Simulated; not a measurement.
In the unnamed program at the PBEsol level (PAW), GaAs in the hexagonal phase (P6_3mc; Ga on 2b, As on 2b, Ga on 2a, As on 2a) relaxes to a = 3.994 Å, c = 13.104 Å. Ga on 2b has 4 nearest neighbours from 2.45 Å (tetrahedral); As on 2b has 4 nearest neighbours from 2.45 Å (tetrahedral); Ga on 2a has 4 nearest neighbours from 2.45 Å (tetrahedral); As on 2a has 4 nearest neighbours from 2.45 Å (tetrahedral). Its formation energy from the elements is -0.31 eV/atom, with no fitted shifts.

It is gapped at this level: 0.43 eV (direct). The valence maximum lies at Γ and the conduction minimum at Γ. HSE06 on the same cell gives 1.41 eV. Gap from PBEsol with spin–orbit coupling: 0.32 eV. The electron mass is 0.027 mₑ (isotropic).

An equation-of-state fit gives a bulk modulus of 68.8 GPa. The relaxed-ion elastic constants in GPa are C11 = 132, C12 = 44.7, C13 = 30.6, C33 = 149, C44 = 36.3. The elastic constants imply a Debye temperature near 333 K. Without the LO–TO term the highest mode at Γ lies at 33.2 meV.

The start of the workflow was typed in or built on a structure type; the Crystallography Open Database copy checked does not list it. It is not the phase usual at ambient conditions (space group No. 216). Symmetry was held in the PBEsol relaxation; whether a distortion lowers the energy is not shown. The references are the lowest solids computed at this level, not always the standard phases. Scalar-relativistic: spin–orbit coupling is off unless named, which matters more the heavier the elements.

Potentials: the later of the program's two PAW sets.
